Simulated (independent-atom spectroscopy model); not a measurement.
Calculated thin-foil intensities (RBEB ionisation, xraylib yields and rates) for an ideal detector. Only a fixed set of main lines is modelled (Kα, Kβ; from Sc Lℓ, Lη, Lα, Lβ1-4,6,15, Lγ1-3; from Gd Mα and Mβ, which are rough), and Siegbahn partners within 80 eV are merged at their weighted mean. Lines under 0.5 % are left out. Conditions: 200 keV beam, spectrum up to 20 keV.

Task: Every element of the compound shows at least one peak. Which elements are present, and in what ratio?

```
energy (keV)  relative intensity
       1.239                 5.7
       1.272                 2.2
       2.010               100.0
       2.136                 4.4
       2.253                 1.5
       2.558                40.1
       2.683                14.5
       2.755                 3.3
       2.836                 2.2
       2.965                0.82
       3.181                0.56
       6.269                 8.9
       6.940                0.77
       6.977                 3.9
       7.097                 1.1
       7.367                 1.5
       8.105                0.69
      19.150                 5.4
      19.279                10.3
```

In this model the signal per atom, relative to the largest, is 0.887 for the peak at 6.269, 0.831 for the peak at 2.010, 1.00 for the peak at 2.558.

Result: TbP₁₂Ru₄. Assignments: 1.239 Tb Mα1,2, 1.272 Tb Mβ, 2.010 P Kα1,2, 2.136 P Kβ1,3, 2.253 Ru Lℓ, 2.558 Ru Lα1,2, 2.683 Ru Lβ1, 2.755 Ru Lβ3,4, 2.836 Ru Lβ2,15, 2.965 Ru Lγ1, 3.181 Ru Lγ2,3, 6.269 Tb Lα1,2, 6.940 Tb Lβ4, 6.977 Tb Lβ1, 7.097 Tb Lβ3, 7.367 Tb Lβ2,15, 8.105 Tb Lγ1, 19.150 Ru Kα2, 19.279 Ru Kα1. Intensity over signal per atom gives Tb 8.9/0.887 ≈ 10, P 100.0/0.831 ≈ 120, Ru 40.1/1.00 ≈ 40, in the ratio 1 : 12 : 4.
